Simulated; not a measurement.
The relaxed structure here is a generated cell of AlPt: the first start was made by a random draw of sites in a space group, and the end was not matched to a known phase here, so it may be hypothetical.

One stationary structure of AlPt. Space group P6/mmm (No. 191). Computed with PBE (plane waves to 420 eV, PAW, scalar-relativistic).

```xyz
4
Lattice="4.1771 0.0000 0.0000 -2.0886 3.6175 0.0000 0.0000 0.0000 5.2091" Properties=species:S:1:pos:R:3 pbc="T T T"
Al     0.0000     2.4117     2.6045
Al     2.0886     1.2058     2.6045
Pt     0.0000     0.0000     1.2747
Pt     0.0000     0.0000     3.9344
```

* **Volume per atom**: 19.68 Å³
* **Band gap**: no gap (metallic)
* **Density of states at the Fermi level**: about 0.52 states/eV/atom (0.05 eV Fermi–Dirac broadening, 13×13×9 k-mesh)
* **Shortest distances**: Al–Al 2.41 Å; Pt–Pt 2.55 Å; Al–Pt 2.75 Å
* **k-mesh**: 13×13×9

Band energies at high-symmetry points (eV from the Fermi level; labels of this space group; no spin-orbit coupling), from −5 eV up to 2.4 eV:

```tsv
point	energies
Γ	-4.70 -4.70 -4.62 -4.30 -4.30 -2.80 -2.80 -1.05 -1.04 -1.04 2.38 2.38
M	-3.46 -3.43 -3.19 -2.95 -2.23 -1.77 -1.60 -1.11 -0.65 0.33 0.88
K	-4.17 -4.01 -4.01 -2.82 -2.82 -1.91 -1.88 -1.88 -1.24 -1.24 1.68 1.68 1.70
A	-4.06 -4.06 -3.84 -3.84 -3.42 -3.29 -3.15 -3.15 -2.77 -2.77
L	-4.62 -4.04 -3.88 -3.22 -3.12 -2.84 -2.72 -2.55 -2.50 -1.90 -1.46 -1.13 0.84
H	-3.30 -3.30 -3.23 -3.12 -3.12 -2.95 -2.95 -2.84 -2.08 -0.48 -0.48 0.37 0.37
```

No spin polarisation in the result.

The run could not lose the symmetry of its start: the end is stationary, and may be a saddle point rather than a minimum.
